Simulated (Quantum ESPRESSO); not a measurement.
```
CELL_PARAMETERS angstrom
      0.00000     3.69936     3.69936
      3.69936     0.00000     3.69936
      3.69936     3.69936     0.00000
ATOMIC_POSITIONS crystal
  Si 0.25000 0.25000 0.25000
  Si 0.00000 0.00000 0.00000
  O  0.12500 0.12500 0.62500
  O  0.12500 0.62500 0.12500
  O  0.12500 0.12500 0.12500
  O  0.62500 0.12500 0.12500
```
The cell comes from the Materials Project (a computed structure). It is SiO2 in Fd-3m; whether this form has been observed was not checked. Stability against distortions was not tested.

With PBE (a modified build of Quantum ESPRESSO; gradients by PAW reconstruction on its ground state; JTH PAW datasets, 22.5 Ha):

```
quantity        PBE
------------  -----
Vzz O (a.u.)  1.024
```

Cores are frozen. Against all-electron runs on small test molecules, this scheme's |Vzz| missed by −2 to +6 % on O.

**Question.** What does the LDA, on its own JTH datasets and the same geometry, give?

**Answer.** 
```csv
quantity,LDA,LDA − PBE
Vzz O (a.u.),0.995,-0.029
```
